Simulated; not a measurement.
Be12W:
```
CELL_PARAMETERS angstrom
     -3.58582     3.58582     2.09082
      3.58582    -3.58582     2.09082
      3.58582     3.58582    -2.09082
ATOMIC_POSITIONS crystal
  Be 0.35060 0.00000 0.35060
  Be 0.64940 0.00000 0.64940
  Be 0.50000 0.50000 0.50000
  Be 0.00000 0.50000 0.00000
  Be 0.00000 0.64940 0.64940
  Be 0.00000 0.35060 0.35060
  Be 0.28939 0.50000 0.78939
  Be 0.71061 0.50000 0.21061
  Be 0.50000 0.00000 0.00000
  Be 0.00000 0.00000 0.50000
  Be 0.50000 0.28939 0.78939
  Be 0.50000 0.71061 0.21061
  W  0.00000 0.00000 0.00000
```

Relaxed with PBEsol. Special points in fractions of this cell's reciprocal vectors: Γ (0.000, 0.000, 0.000); X (0.000, 0.000, 0.500); M (-0.500, 0.500, 0.500); Z (0.335, 0.335, -0.335); Z0 (-0.335, 0.665, 0.335); P (0.250, 0.250, 0.250); N (0.000, 0.500, 0.000).

### Question
List the band energies nearest the Fermi level at these points for the unnamed program at the PBEsol with spin–orbit coupling level (PAW).

### Answer
In eV from the Fermi level; about four levels below and three above (degenerate sets whole), none deeper than 8.9 eV; points with the same levels are listed once.

| k | below | above |
|---|---|---|
| Γ | -1.85 -1.85 -0.40 -0.40 | 0.84 0.84 2.48 2.48 |
| X | -0.25 -0.25 -0.16 -0.16 | 0.28 0.28 0.33 0.33 |
| M | -2.40 -2.40 -2.37 -2.37 | 0.58 0.58 0.67 0.67 |
| Z | -1.46 -1.46 -0.74 -0.74 | 0.69 0.69 1.96 1.96 |
| P | -0.63 -0.63 -0.46 -0.46 | 1.01 1.01 2.72 2.72 |
| N | -1.05 -1.05 -0.22 -0.22 | 0.30 0.30 0.49 0.49 |

Space group I4/mmm. The first step of the workflow began from a Materials Project structure, measured or hypothetical; the Crystallography Open Database copy checked does not list it. Whether it is the stable phase at ambient conditions was not checked. The PBEsol relaxation kept the symmetry of its start; of distortions, only those at the zone centre were tested. No spin polarisation was allowed.

Potentials: the later of the program's two PAW sets.
